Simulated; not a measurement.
Input, command and steps of a relaxation.

```yaml
crystal:
  lattice:
    - [4.3917351273, 0.0, 0.0]
    - [-2.1958675637, 3.8033541869, 0.0]
    - [0.0, 0.0, 5.5347912639]
  atoms:
    - { symbol: Na, position: [0.0, 0.0, 0.5] }
    - { symbol: In, position: [0.3333333333, 0.6666666667, 0.0] }
    - { symbol: In, position: [0.6666666667, 0.3333333333, 0.0] }
    - { symbol: Au, position: [0.0, 0.0, 0.0] }
basis:
  ecutwfc: 420
kpoints:
  mp_grid: { grid: [6, 6, 4] }
hamiltonian:
  xc: pbe
scf:
  occupations: { method: gaussian, width: 0.1 }
  lower_state_search: "off"
output:
  forces: true
  stress: true
  eigenvalues: true
relax:
  adjacent_minimum: "off"
  f_tol: 0.04
  max_steps: 70
  cell: { stress_tol: 0.4 }
```

```bash
dft run input.yaml --threads 1 --pin off --max-ram 2560MiB --backend cpu --events-out ev --progress --plain --runs-dir out
```

All numbers below come from DFT PBE, scalar-relativistic, plane waves, PAW.

Of 10 frames 10 are shown, positions in Å and forces in eV/Å; the SCF threshold varies from step to step. Steps run on the plane waves of an earlier cell, with a Pulay correction in the pressure. The basis is chosen afresh for the last frame, the zero of the energies, and at times for earlier ones too; energy and pressure can step there, also at an unchanged geometry. Here that happened at step 7 (-16 meV/atom, 1.0 GPa); frames between the last choice of the basis and such a step carry an error that grows, as the cell changes, to that size.

```xyz
4
Lattice="4.3917 0.0000 0.0000 -2.1959 3.8034 0.0000 0.0000 0.0000 5.5348" Properties=species:S:1:pos:R:3:forces:R:3 pbc="T T T" step=1 free_energy_over_end_meV_per_atom=802.65 pressure_GPa=33.24
Na    0.0000    0.0000    2.7674    0.0000    0.0000    0.0000
In    0.0000    2.5356    0.0000    0.0000    0.0000    0.0000
In    2.1959    1.2678    0.0000    0.0000    0.0000    0.0000
Au    0.0000    0.0000    0.0000    0.0000    0.0000    0.0000
4
Lattice="4.6058 0.0000 0.0000 -2.3029 3.9888 0.0000 0.0000 0.0000 5.5703" Properties=species:S:1:pos:R:3:forces:R:3 pbc="T T T" step=2 free_energy_over_end_meV_per_atom=333.13 pressure_GPa=14.82
Na    0.0000    0.0000    2.7851    0.0000    0.0000    0.0000
In    0.0000    2.6592    0.0000    0.0000    0.0000    0.0000
In    2.3029    1.3296    0.0000    0.0000    0.0000    0.0000
Au    0.0000    0.0000    0.0000    0.0000    0.0000    0.0000
4
Lattice="4.7822 0.0000 0.0000 -2.3911 4.1415 0.0000 0.0000 0.0000 5.7515" Properties=species:S:1:pos:R:3:forces:R:3 pbc="T T T" step=3 free_energy_over_end_meV_per_atom=139.84 pressure_GPa=6.92
Na    0.0000    0.0000    2.8757    0.0000    0.0000    0.0000
In    0.0000    2.7610    0.0000    0.0000    0.0000    0.0000
In    2.3911    1.3805    0.0000    0.0000    0.0000    0.0000
Au    0.0000    0.0000    0.0000    0.0000    0.0000    0.0000
4
Lattice="4.9791 0.0000 0.0000 -2.4895 4.3120 0.0000 0.0000 0.0000 5.8139" Properties=species:S:1:pos:R:3:forces:R:3 pbc="T T T" step=4 free_energy_over_end_meV_per_atom=42.33 pressure_GPa=2.51
Na    0.0000    0.0000    2.9069    0.0000    0.0000    0.0000
In    0.0000    2.8747    0.0000    0.0000    0.0000    0.0000
In    2.4895    1.4373    0.0000    0.0000    0.0000    0.0000
Au    0.0000    0.0000    0.0000    0.0000    0.0000    0.0000
4
Lattice="5.1987 0.0000 0.0000 -2.5993 4.5022 0.0000 0.0000 0.0000 5.8358" Properties=species:S:1:pos:R:3:forces:R:3 pbc="T T T" step=5 free_energy_over_end_meV_per_atom=30.80 pressure_GPa=-1.95
Na    0.0000    0.0000    2.9179    0.0000    0.0000    0.0000
In    0.0000    3.0015    0.0000    0.0000    0.0000    0.0000
In    2.5993    1.5007    0.0000    0.0000    0.0000    0.0000
Au    0.0000    0.0000    0.0000    0.0000    0.0000    0.0000
4
Lattice="5.1089 0.0000 0.0000 -2.5544 4.4244 0.0000 0.0000 0.0000 5.7941" Properties=species:S:1:pos:R:3:forces:R:3 pbc="T T T" step=6 free_energy_over_end_meV_per_atom=21.65 pressure_GPa=0.19
Na    0.0000    0.0000    2.8971    0.0000    0.0000    0.0000
In    0.0000    2.9496    0.0000    0.0000    0.0000    0.0000
In    2.5544    1.4748    0.0000    0.0000    0.0000    0.0000
Au    0.0000    0.0000    0.0000    0.0000    0.0000    0.0000
4
Lattice="5.1089 0.0000 0.0000 -2.5544 4.4244 0.0000 0.0000 0.0000 5.7941" Properties=species:S:1:pos:R:3:forces:R:3 pbc="T T T" step=7 free_energy_over_end_meV_per_atom=5.35 pressure_GPa=1.21
Na    0.0000    0.0000    2.8971    0.0000    0.0000    0.0000
In    0.0000    2.9496    0.0000    0.0000    0.0000    0.0000
In    2.5544    1.4748    0.0000    0.0000    0.0000    0.0000
Au    0.0000    0.0000    0.0000    0.0000    0.0000    0.0000
4
Lattice="5.1617 0.0000 0.0000 -2.5808 4.4701 0.0000 0.0000 0.0000 5.8024" Properties=species:S:1:pos:R:3:forces:R:3 pbc="T T T" step=8 free_energy_over_end_meV_per_atom=0.65 pressure_GPa=0.36
Na    0.0000    0.0000    2.9012    0.0000    0.0000    0.0000
In    0.0000    2.9801    0.0000    0.0000    0.0000    0.0000
In    2.5808    1.4900    0.0000    0.0000    0.0000    0.0000
Au    0.0000    0.0000    0.0000    0.0000    0.0000    0.0000
4
Lattice="5.1832 0.0000 0.0000 -2.5916 4.4888 0.0000 0.0000 0.0000 5.7932" Properties=species:S:1:pos:R:3:forces:R:3 pbc="T T T" step=9 free_energy_over_end_meV_per_atom=0.15 pressure_GPa=0.07
Na    0.0000    0.0000    2.8966    0.0000    0.0000    0.0000
In    0.0000    2.9925    0.0000    0.0000    0.0000    0.0000
In    2.5916    1.4963    0.0000    0.0000    0.0000    0.0000
Au    0.0000    0.0000    0.0000    0.0000    0.0000    0.0000
4
Lattice="5.1832 0.0000 0.0000 -2.5916 4.4888 0.0000 0.0000 0.0000 5.7932" Properties=species:S:1:pos:R:3:forces:R:3 pbc="T T T" step=10 free_energy_over_end_meV_per_atom=0.00 pressure_GPa=0.07
Na    0.0000    0.0000    2.8966    0.0000    0.0000    0.0000
In    0.0000    2.9925    0.0000    0.0000    0.0000    0.0000
In    2.5916    1.4963    0.0000    0.0000    0.0000    0.0000
Au    0.0000    0.0000    0.0000    0.0000    0.0000    0.0000
```

The start puts this composition into another compound's structure type, which needn't suit it. The cell swells from 23.1 to 33.7 Å³ an atom, so the end can be far from any stable crystal. At the end the space group is P6/mmm (tolerance 0.05 Å).

The run took 52 s on 1 thread of Arm Neoverse V2, on a shared host, peak memory 0.42 GiB.

The k mesh is coarse. Spin–orbit coupling is left out, which can shift energies with elements as heavy as these.